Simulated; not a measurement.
# Two-dimensional MnN4Si2, first-principles data

MnN4Si2:
```yaml
crystal:
  lattice:
    - [2.89253, 0.00000, 0.00000]
    - [0.00000, 4.99394, 0.00000]
    - [0.00000, 0.00000, 39.00000]
  atoms:
    - { symbol: N, position: [0.50000, 0.83083, 0.41581] }
    - { symbol: Si, position: [0.00000, 0.66451, 0.42867] }
    - { symbol: N, position: [0.00000, 0.66589, 0.47310] }
    - { symbol: Mn, position: [0.00000, 0.00000, 0.50000] }
    - { symbol: N, position: [0.50000, 0.83411, 0.52690] }
    - { symbol: Si, position: [0.50000, 0.83549, 0.57133] }
    - { symbol: N, position: [0.00000, 0.66917, 0.58419] }
    - { symbol: N, position: [0.00000, 0.33083, 0.41581] }
    - { symbol: Si, position: [0.50000, 0.16451, 0.42867] }
    - { symbol: N, position: [0.50000, 0.16589, 0.47310] }
    - { symbol: Mn, position: [0.50000, 0.50000, 0.50000] }
    - { symbol: N, position: [0.00000, 0.33411, 0.52690] }
    - { symbol: Si, position: [0.00000, 0.33549, 0.57133] }
    - { symbol: N, position: [0.50000, 0.16917, 0.58419] }
```
The run is spin-polarised; directions of the spins, atom by atom: 0 0 0 ↑ 0 0 0 0 0 0 ↓ 0 0 0.
The layer is periodic in x and y and isolated along z.

Method: plane-wave PAW r²SCAN+D4. Lattice and atoms are relaxed at this level; other levels are named.

### Structure

| Property | Result |
|---|---|
| In-plane lattice | a = 2.893 Å, b = 4.994 Å |
| Distance between the outermost nuclei | 6.57 Å |

### Electronic structure

| Property | Value |
|---|---|
| Band gap | 1.39 eV (direct) |
| Valence-band maximum | at Γ |
| Conduction-band minimum | at Γ |
| Ionisation potential (Kohn–Sham) | 6.15 eV |
| Electron affinity (Kohn–Sham) | 4.76 eV |
| Electron effective mass, in the valley at Γ | 0.32 along x, 14 along y (mₑ) |
| Hole effective mass, in the valley at Γ | 1.7 along x, 0.57 along y (mₑ) |

### Magnetism

| Property | Value |
|---|---|
| Magnetic order | antiferromagnetic |
| Net moment | 0.00 μB per atom |

### Charges

| Item | Result |
|---|---|
| Bader charges | N -2.37 to -1.68, Si +3.18, Mn +1.74 e |

Space group C2/m (MA2Z4 (octahedral core, outer Z over the far inner Z)-type). The layer was typed in or built on a layer type; whether it exists free-standing was not checked. Symmetry was held in the r²SCAN+D4 relaxation, as lowered by the spin order; its stability against distortions is not shown here. The final state is antiferromagnetic, chosen from 2 collinear starts compared on coarse meshes (ties went to the first, and starts can fall back to one state), not a proven ground state. Other orbital occupations within this spin state were not tried. No Hubbard U is applied. Point labels and valley counts follow the cell and symmetry of the run, lower than the named group.

Potentials: the later of the program's two PAW sets.
